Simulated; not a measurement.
HfTe2 in space group R-3m (No. 166; Hf on 3a, Te on 6c) at seven volumes, DFT-LDA with PAW potentials, shape and atoms relaxed at each. One row is withheld.

```csv
V (Å³/atom),P (GPa)
26.349,3.77
27.218,2.21
28.086,0.95
28.955,0.00
29.824,-0.70
30.692,-1.14
31.561,?
```

Problem. Fit the shown pressures and predict the withheld one.

Solution. Third-order Birch–Murnaghan: P = (3/2)B₀(x^(7/2) − x^(5/2))[1 + (3/4)(B′ − 4)(x − 1)] with x = (V₀/V)^(2/3). Least squares on the six rows gives V₀ = 28.973 Å³/atom, B₀ = 26.46 GPa, B′ = 9.05. At V = 31.561, x = 0.9446 and P = -1.51 GPa. The run itself gave -1.34 GPa.

The cell is a constructed one: a structure type filled with these elements; neither database checked (COD, Materials Project) lists it. Whether it is the stable phase at ambient conditions was not checked. The cell was relaxed with LDA under the symmetry of its start; its stability against distortions is not shown here. The run is not spin-polarised. A crystal of weakly bound layers computed without a dispersion correction: the cell and the soft elastic constants depend strongly on that. Scalar-relativistic: spin–orbit coupling is off unless named, which matters more the heavier the elements.

Potentials: the earlier of the program's two PAW sets. The files were generated under PBE; for other functionals the program regenerates the frozen cores, and for LDA and PBEsol the local potential too.
